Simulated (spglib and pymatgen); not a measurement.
Space group Fm-3m (No. 225); a = b = c = 8.488 Å, α = β = γ = 90.00°

```tsv
atom	site	symmetry	x	y	z
Rb	8c	-43m	0.2500	0.2500	0.2500
Pd	4a	m-3m	0.0000	0.0000	0.0000
F	24e	4m.m	0.0000	0.0000	0.2265
```

**Question.** Compute the powder pattern for Cu Kα radiation (λ = 1.54184 Å).

**Answer.** Simulated powder pattern, Cu Kα, λ = 1.54184 Å (kinematic, ideal powder, no thermal factors, no anomalous dispersion; the 30 strongest lines at most, above 1 %, up to 2θ = 90°):

```csv
2θ (°),I/Imax (%),hkl
18.10,62,(111)
29.77,100,(220)
35.06,23,(311)
36.68,19,(222)
42.61,46,(400)
46.65,6.4,(331)
52.84,38,(422)
56.32,11,(511)+(333)
61.83,27,(440)
65.01,9.7,(531)
70.12,18,(620)
73.11,2.4,(533)
74.10,4.7,(622)
77.99,8.3,(444)
80.88,5.6,(551)+(711)
85.64,22,(642)
88.48,4.3,(553)+(731)
```

Coordinates from mp-14088 of the Materials Project (computed, not measured). Worked out with spglib and pymatgen to 0.01 Å.
